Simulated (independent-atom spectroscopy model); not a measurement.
Simulated survey. Each area is atoms × Dirac-Hartree-Slater cross section × dipole angular factor (unpolarised light) × TPP-2M mean free path, with flat transmission and tabulated elemental binding energies, so there are no chemical shifts. The TPP-2M gap parameter is set to 0, which shortens the paths if the solid is an insulator. Listed are full shells bound by more than 14 eV, with kinetic energy above 150 eV and area above 1 % of the strongest (a doublet is listed only if both partners pass the cuts on binding and kinetic energy, and then whole if its stronger partner passes 1 %); Auger lines and the 2s levels of N, O and F are left out, and shallow levels are bands in real solids. Conditions: photon energy 1486.7 eV, 60° between source and analyser; density 4.517 g/cm³.

Task: Which composition gives this spectrum?

```
binding energy (eV)  relative intensity
               16.6                 2.0
               18.3                 3.8
               24.5                0.70
               34.8                 3.1
               75.1                17.0
               77.3                 8.8
               85.4                16.1
               92.5                10.9
              122.5                10.0
              162.5                21.4
              163.6                10.9
              182.0                10.0
              229.0                 3.1
              230.9                28.3
              290.0                 3.3
              294.6                23.6
              297.3                12.1
              333.1               100.0
              342.4                77.9
              378.6                20.6
              675.2                54.0
              712.1                34.0
              932.7                85.4
              952.3                42.9
              966.4                18.1
             1096.7                23.3
             1168.0                 3.0
             1330.0                 2.4
```

In this model the signal per atom, relative to the largest, is 1.00 for the peak at 333.1, 0.118 for the peak at 294.6, 0.427 for the peak at 932.7, 0.0706 for the peak at 230.9.

A. K₃Th₂Cu₃S₇
B. K₂ThCu₂S₄
C. KThCuS₃
D. K₂Th₂Cu₂S₅

Result: B. Assignments: 16.6 Th 6p3/2, 18.3 K 3p, 24.5 Th 6p1/2, 34.8 K 3s, 75.1 Cu 3p3/2, 77.3 Cu 3p1/2, 85.4 Th 5d5/2, 92.5 Th 5d3/2, 122.5 Cu 3s, 162.5 S 2p3/2, 163.6 S 2p1/2, 182.0 Th 5p3/2, 229.0 Th 5p1/2, 230.9 S 2s, 290.0 Th 5s, 294.6 K 2p3/2, 297.3 K 2p1/2, 333.1 Th 4f7/2, 342.4 Th 4f5/2, 378.6 K 2s, 675.2 Th 4d5/2, 712.1 Th 4d3/2, 932.7 Cu 2p3/2, 952.3 Cu 2p1/2, 966.4 Th 4p3/2, 1096.7 Cu 2s, 1168.0 Th 4p1/2, 1330.0 Th 4s. Intensity over signal per atom gives Th 100.0/1.00 ≈ 100, K 23.6/0.118 ≈ 200, Cu 85.4/0.427 ≈ 200, S 28.3/0.0706 ≈ 400, in the ratio 1 : 2 : 2 : 4.
